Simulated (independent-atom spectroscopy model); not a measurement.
## X-ray reflectivity of MgF₂ / Si

Simulated: specular X-ray reflectivity by Parratt recursion with Névot-Croce roughness and Henke factors; no beam divergence or background; θ is the grazing angle of incidence, not 2θ. Photon energy 17479.3 eV; layers from the top.

```
layer  density (g/cm³)  thickness (nm)  roughness of its top (nm)
 MgF₂             3.11            4.36                       0.55
   Si             2.33       substrate                       0.33
```

| θ (°) | log₁₀ R |
| --- | --- |
| 0.1 | -0.02 |
| 0.15 | -1.35 |
| 0.2 | -1.88 |
| 0.25 | -2.31 |
| 0.3 | -2.72 |
| 0.35 | -3.14 |
| 0.4 | -3.59 |
| 0.45 | -4.02 |
| 0.5 | -4.30 |
| 0.55 | -4.39 |
| 0.6 | -4.43 |
| 0.65 | -4.51 |
| 0.7 | -4.66 |
| 0.75 | -4.89 |
| 0.8 | -5.20 |
| 0.85 | -5.62 |
| 0.9 | -6.16 |
| 0.95 | -6.58 |
| 1 | -6.44 |
| 1.05 | -6.29 |
| 1.1 | -6.27 |
| 1.15 | -6.36 |
| 1.2 | -6.55 |
| 1.25 | -6.84 |
| 1.3 | -7.28 |
| 1.35 | -7.96 |
| 1.4 | -8.87 |
| 1.45 | -8.26 |
| 1.5 | -7.95 |
| 1.55 | -7.88 |
| 1.6 | -7.94 |
| 1.65 | -8.08 |
| 1.7 | -8.30 |
| 1.75 | -8.57 |
| 1.8 | -8.85 |

The reflectivity stays below one half from 0.15° on. Away from its ends the grid shows 2 minima deeper than 0.02 in log₁₀ R, and log₁₀ R is -8.8 at 1.8°.
